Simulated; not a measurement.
Al$_{3}$Ni$_{2}$:
Space group P-3m1 (No. 164); a = 4.043 Å, b = 4.043 Å, c = 4.906 Å, α = 90.00°, β = 90.00°, γ = 120.00°

```csv
atom,site,symmetry,x,y,z
Al,1a,-3m.,0.0000,0.0000,0.0000
Al,2d,3m.,0.6667,0.3333,0.3524
Ni,2d,3m.,0.3333,0.6667,0.1466
```

Relaxed at zero pressure with DFT-PBE with PAW potentials.

Task: The volume is lowered by 6 % and shape and atoms relax at that volume. What pressure results, and how do the axes share the change?

Result: 9.4 GPa; a -2.1 %, b -2.1 %, c -2.0 %; the energy rises by 23 meV/atom.

Task: Give the new structure.

Result: 
Space group P-3m1 (No. 164); a = 3.959 Å, b = 3.959 Å, c = 4.808 Å, α = 90.00°, β = 90.00°, γ = 120.00°

```tsv
atom	site	symmetry	x	y	z
Al	1a	-3m.	0.0000	0.0000	0.0000
Al	2d	3m.	0.6667	0.3333	0.3536
Ni	2d	3m.	0.3333	0.6667	0.1473
```

The phase is kept; no other phase was compared at this pressure.

The workflow started from a Materials Project entry (that database holds measured and hypothetical structures alike); the Crystallography Open Database copy checked does not list it. Its standing as an ambient phase is unchecked. The cell keeps a stress of up to 0.2 GPa. The PBE relaxation kept the symmetry of its start; of distortions, only those at the zone centre were tested. No spin polarisation was allowed. Axis ratios of metals converge slowly with the k-mesh, so a and c are less sure than the volume.

Potentials: the later of the program's two PAW sets.
